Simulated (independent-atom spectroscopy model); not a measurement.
**X-ray reflectivity of Zr / SrTiO₃**

Calculated: specular X-ray reflectivity by Parratt recursion with Névot-Croce roughness and Henke factors; no beam divergence or background; θ is the grazing angle of incidence, not 2θ. Photon energy 6930.3 eV; layers from the top.

```csv
layer,density (g/cm³),thickness (nm),roughness of its top (nm)
Zr,5.61,25,0.88
SrTiO₃,5.12,substrate,0.67
```

```
θ (°)  log₁₀ R
  0.1    -0.02
 0.15    -0.03
  0.2    -0.04
 0.25    -0.06
  0.3    -0.09
 0.35    -0.17
  0.4    -0.67
 0.45    -1.17
  0.5    -1.44
 0.55    -1.78
  0.6    -1.97
 0.65    -2.13
  0.7    -2.39
 0.75    -2.57
  0.8    -2.67
 0.85    -2.84
  0.9    -3.07
 0.95    -3.18
    1    -3.27
 1.05    -3.45
  1.1    -3.66
 1.15    -3.73
  1.2    -3.82
 1.25    -4.02
  1.3    -4.21
 1.35    -4.27
  1.4    -4.36
 1.45    -4.57
  1.5    -4.76
 1.55    -4.80
  1.6    -4.89
 1.65    -5.12
  1.7    -5.32
 1.75    -5.35
  1.8    -5.43
 1.85    -5.68
  1.9    -5.90
 1.95    -5.91
    2    -5.98
 2.05    -6.25
  2.1    -6.51
 2.15    -6.50
  2.2    -6.55
 2.25    -6.84
  2.3    -7.15
 2.35    -7.11
  2.4    -7.14
 2.45    -7.45
  2.5    -7.83
 2.55    -7.75
```

The reflectivity stays below one half from 0.4° on. Away from its ends the grid shows 2 minima deeper than 0.02 in log₁₀ R, and log₁₀ R is -7.7 at 2.55°.
